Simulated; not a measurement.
A starting guess for V₂SiN:

```xyz
8
Lattice="2.9082 0.0000 0.0000 -1.4541 2.5185 0.0000 0.0000 0.0000 12.8475" Properties=species:S:1:pos:R:3 pbc="T T T"
V      1.4541     0.8395     7.5231
V      0.0000     1.6790     5.3244
V      0.0000     1.6790     1.0994
V      1.4541     0.8395    11.7481
Si     1.4541     0.8395     3.2119
Si     0.0000     1.6790     9.6356
N      0.0000     0.0000     6.4238
N      0.0000     0.0000     0.0000
```

Spin-polarised; directions of the starting spins, atom by atom: ↑ ↑ ↑ ↑ 0 0 0 0.

Question: What pressure and largest force component does plane-wave PAW PBEsol find here?

Answer: -14.4 GPa and 0.25 eV/Å.

Question: Cell and atoms are relaxed under the start's symmetry. What changes?

Answer: The volume shrinks by 7.5 % and the energy changes by -62 meV/atom; space group P6_3/mmc. Structure at the end of this first relaxation, on a coarse k-mesh:
```xyz
8
Lattice="2.8876 0.0000 0.0000 -1.4438 2.5007 0.0000 0.0000 0.0000 12.0515" Properties=species:S:1:pos:R:3 pbc="T T T"
V      1.4438     0.8336     7.1002
V      0.0000     1.6671     4.9514
V      0.0000     1.6671     1.0744
V      1.4438     0.8336    10.9771
Si     1.4438     0.8336     3.0129
Si     0.0000     1.6671     9.0386
N      0.0000     0.0000     6.0258
N      0.0000     0.0000     0.0000
```

The start of the workflow was typed in or built on a structure type; neither database checked (COD, Materials Project) lists it. Whether it is the stable phase at ambient conditions was not checked. Symmetry was held in the PBEsol relaxation; its stability against distortions is not shown here. The workflow began spin-polarised and lost its moments.

Potentials: the later of the program's two PAW sets.
